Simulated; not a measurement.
Input, command and steps of a relaxation.

```yaml
crystal:
  lattice:
    - [5.2972922664, 0.0, 0.0]
    - [0.0, 5.2972922664, 0.0]
    - [0.0, 0.0, 9.89616673]
  atoms:
    - { symbol: In, position: [0.0, 0.0, 0.5] }
    - { symbol: In, position: [0.5, 0.5, 0.1427] }
    - { symbol: In, position: [0.5, 0.5, 0.8573] }
    - { symbol: Ga, position: [0.0, 0.0, 0.0] }
    - { symbol: Te, position: [0.0, 0.5, 0.3176] }
    - { symbol: Te, position: [0.5, 0.0, 0.3176] }
    - { symbol: Te, position: [0.0, 0.5, 0.6824] }
    - { symbol: Te, position: [0.5, 0.0, 0.6824] }
basis:
  ecutwfc: 420
kpoints:
  mp_grid: { grid: [4, 4, 2] }
hamiltonian:
  xc: pbe
scf:
  occupations: { method: gaussian, width: 0.1 }
  lower_state_search: "off"
output:
  forces: true
  stress: true
  eigenvalues: true
relax:
  adjacent_minimum: "off"
  f_tol: 0.04
  max_steps: 70
  cell: { stress_tol: 0.4 }
```

```bash
dft run input.yaml --threads 1 --pin off --max-ram 2560MiB --backend cpu --events-out ev --progress --plain --runs-dir out
```

Theory: DFT PBE, scalar-relativistic, plane waves, PAW.

Of 18 frames 10 are shown, positions in Å and forces in eV/Å; the SCF threshold varies from step to step. Steps run on the plane waves of an earlier cell, with a Pulay correction in the pressure. The basis is chosen afresh for the last frame, the zero of the energies, and at times for earlier ones too; energy and pressure step there, also at an unchanged geometry. Here that happened at step 18 (-3 meV/atom, 0.2 GPa); the frames before carry an error of that size.

```xyz
8
Lattice="5.2973 0.0000 0.0000 0.0000 5.2973 0.0000 0.0000 0.0000 9.8962" Properties=species:S:1:pos:R:3:forces:R:3 pbc="T T T" step=1 free_energy_over_end_meV_per_atom=300.37 pressure_GPa=-0.90
In    0.0000    0.0000    4.9481    0.0000    0.0000    0.0000
In    2.6486    2.6486    1.4122    0.0000    0.0000    1.1694
In    2.6486    2.6486    8.4840    0.0000    0.0000   -1.1694
Ga    0.0000    0.0000    0.0000    0.0000    0.0000    0.0000
Te    0.0000    2.6486    3.1430    0.0000    0.0000   -0.9477
Te    2.6486    0.0000    3.1430    0.0000    0.0000   -0.9477
Te    0.0000    2.6486    6.7531    0.0000    0.0000    0.9477
Te    2.6486    0.0000    6.7531    0.0000    0.0000    0.9477
8
Lattice="5.3477 0.0000 0.0000 0.0000 5.3477 0.0000 0.0000 0.0000 9.4664" Properties=species:S:1:pos:R:3:forces:R:3 pbc="T T T" step=3 free_energy_over_end_meV_per_atom=164.80 pressure_GPa=0.37
In    0.0000    0.0000    4.7332    0.0000    0.0000    0.0000
In    2.6738    2.6738    1.4170    0.0000    0.0000   -0.3337
In    2.6738    2.6738    8.0494    0.0000    0.0000    0.3337
Ga    0.0000    0.0000    0.0000    0.0000    0.0000    0.0000
Te    0.0000    2.6738    2.6402    0.0000    0.0000   -0.0404
Te    2.6738    0.0000    2.6402    0.0000    0.0000   -0.0404
Te    0.0000    2.6738    6.8263    0.0000    0.0000    0.0404
Te    2.6738    0.0000    6.8263    0.0000    0.0000    0.0404
8
Lattice="5.5523 0.0000 0.0000 0.0000 5.5523 0.0000 0.0000 0.0000 8.9040" Properties=species:S:1:pos:R:3:forces:R:3 pbc="T T T" step=5 free_energy_over_end_meV_per_atom=153.73 pressure_GPa=-0.49
In    0.0000    0.0000    4.4520    0.0000    0.0000    0.0000
In    2.7762    2.7762    1.3516    0.0000    0.0000    0.6241
In    2.7762    2.7762    7.5524    0.0000    0.0000   -0.6241
Ga    0.0000    0.0000    0.0000    0.0000    0.0000    0.0000
Te    0.0000    2.7762    2.3987    0.0000    0.0000    0.0085
Te    2.7762    0.0000    2.3987    0.0000    0.0000    0.0085
Te    0.0000    2.7762    6.5053    0.0000    0.0000   -0.0085
Te    2.7762    0.0000    6.5053    0.0000    0.0000   -0.0085
8
Lattice="5.6485 0.0000 0.0000 0.0000 5.6485 0.0000 0.0000 0.0000 8.0992" Properties=species:S:1:pos:R:3:forces:R:3 pbc="T T T" step=7 free_energy_over_end_meV_per_atom=132.28 pressure_GPa=0.36
In    0.0000    0.0000    4.0496    0.0000    0.0000    0.0000
In    2.8243    2.8243    1.4023    0.0000    0.0000    0.0684
In    2.8243    2.8243    6.6969    0.0000    0.0000   -0.0684
Ga    0.0000    0.0000    0.0000    0.0000    0.0000    0.0000
Te    0.0000    2.8243    2.2213    0.0000    0.0000    0.0156
Te    2.8243    0.0000    2.2213    0.0000    0.0000    0.0156
Te    0.0000    2.8243    5.8779    0.0000    0.0000   -0.0156
Te    2.8243    0.0000    5.8779    0.0000    0.0000   -0.0156
8
Lattice="5.7600 0.0000 0.0000 0.0000 5.7600 0.0000 0.0000 0.0000 7.7133" Properties=species:S:1:pos:R:3:forces:R:3 pbc="T T T" step=9 free_energy_over_end_meV_per_atom=126.56 pressure_GPa=0.23
In    0.0000    0.0000    3.8567    0.0000    0.0000    0.0000
In    2.8800    2.8800    1.4098    0.0000    0.0000   -0.0264
In    2.8800    2.8800    6.3035    0.0000    0.0000    0.0264
Ga    0.0000    0.0000    0.0000    0.0000    0.0000    0.0000
Te    0.0000    2.8800    2.1240    0.0000    0.0000   -0.0750
Te    2.8800    0.0000    2.1240    0.0000    0.0000   -0.0750
Te    0.0000    2.8800    5.5893    0.0000    0.0000    0.0750
Te    2.8800    0.0000    5.5893    0.0000    0.0000    0.0750
8
Lattice="5.8965 0.0000 0.0000 0.0000 5.8965 0.0000 0.0000 0.0000 7.2299" Properties=species:S:1:pos:R:3:forces:R:3 pbc="T T T" step=10 free_energy_over_end_meV_per_atom=93.94 pressure_GPa=0.46
In    0.0000    0.0000    3.6150    0.0000    0.0000    0.0000
In    2.9482    2.9482    1.3971    0.0000    0.0000    0.2008
In    2.9482    2.9482    5.8328    0.0000    0.0000   -0.2008
Ga    0.0000    0.0000    0.0000    0.0000    0.0000    0.0000
Te    0.0000    2.9482    1.9802    0.0000    0.0000   -0.2032
Te    2.9482    0.0000    1.9802    0.0000    0.0000   -0.2032
Te    0.0000    2.9482    5.2497    0.0000    0.0000    0.2032
Te    2.9482    0.0000    5.2497    0.0000    0.0000    0.2032
8
Lattice="6.1098 0.0000 0.0000 0.0000 6.1098 0.0000 0.0000 0.0000 6.5079" Properties=species:S:1:pos:R:3:forces:R:3 pbc="T T T" step=12 free_energy_over_end_meV_per_atom=37.52 pressure_GPa=-0.04
In    0.0000    0.0000    3.2540    0.0000    0.0000    0.0000
In    3.0549    3.0549    1.3471    0.0000    0.0000    1.2480
In    3.0549    3.0549    5.1608    0.0000    0.0000   -1.2480
Ga    0.0000    0.0000    0.0000    0.0000    0.0000    0.0000
Te    0.0000    3.0549    1.6347    0.0000    0.0000   -0.1585
Te    3.0549    0.0000    1.6347    0.0000    0.0000   -0.1585
Te    0.0000    3.0549    4.8733    0.0000    0.0000    0.1585
Te    3.0549    0.0000    4.8733    0.0000    0.0000    0.1585
8
Lattice="6.0513 0.0000 0.0000 0.0000 6.0513 0.0000 0.0000 0.0000 6.5709" Properties=species:S:1:pos:R:3:forces:R:3 pbc="T T T" step=14 free_energy_over_end_meV_per_atom=18.45 pressure_GPa=0.02
In    0.0000    0.0000    3.2854    0.0000    0.0000    0.0000
In    3.0257    3.0257    1.4324    0.0000    0.0000    0.5293
In    3.0257    3.0257    5.1385    0.0000    0.0000   -0.5293
Ga    0.0000    0.0000    0.0000    0.0000    0.0000    0.0000
Te    0.0000    3.0257    1.5934    0.0000    0.0000    0.2327
Te    3.0257    0.0000    1.5934    0.0000    0.0000    0.2327
Te    0.0000    3.0257    4.9775    0.0000    0.0000   -0.2327
Te    3.0257    0.0000    4.9775    0.0000    0.0000   -0.2327
8
Lattice="6.0475 0.0000 0.0000 0.0000 6.0475 0.0000 0.0000 0.0000 6.5011" Properties=species:S:1:pos:R:3:forces:R:3 pbc="T T T" step=16 free_energy_over_end_meV_per_atom=3.72 pressure_GPa=-0.05
In    0.0000    0.0000    3.2506    0.0000    0.0000    0.0000
In    3.0237    3.0237    1.6145    0.0000    0.0000   -0.0200
In    3.0237    3.0237    4.8866    0.0000    0.0000    0.0200
Ga    0.0000    0.0000    0.0000    0.0000    0.0000    0.0000
Te    0.0000    3.0237    1.5983    0.0000    0.0000   -0.1225
Te    3.0237    0.0000    1.5983    0.0000    0.0000   -0.1225
Te    0.0000    3.0237    4.9029    0.0000    0.0000    0.1225
Te    3.0237    0.0000    4.9029    0.0000    0.0000    0.1225
8
Lattice="6.0487 0.0000 0.0000 0.0000 6.0487 0.0000 0.0000 0.0000 6.4927" Properties=species:S:1:pos:R:3:forces:R:3 pbc="T T T" step=18 free_energy_over_end_meV_per_atom=0.00 pressure_GPa=0.23
In    0.0000    0.0000    3.2463    0.0000    0.0000    0.0000
In    3.0244    3.0244    1.6194    0.0000    0.0000   -0.0080
In    3.0244    3.0244    4.8733    0.0000    0.0000    0.0080
Ga    0.0000    0.0000    0.0000    0.0000    0.0000    0.0000
Te    0.0000    3.0244    1.5775    0.0000    0.0000   -0.0074
Te    3.0244    0.0000    1.5775    0.0000    0.0000   -0.0074
Te    0.0000    3.0244    4.9152    0.0000    0.0000    0.0074
Te    3.0244    0.0000    4.9152    0.0000    0.0000    0.0074
```

The start puts this composition into another compound's structure type, which needn't suit it. At the end the space group is P4/mmm (tolerance 0.05 Å).

Time: 4.3 min on 1 thread of Arm Neoverse V2, with other jobs on the host, peak memory 0.61 GiB.

The k mesh is coarse.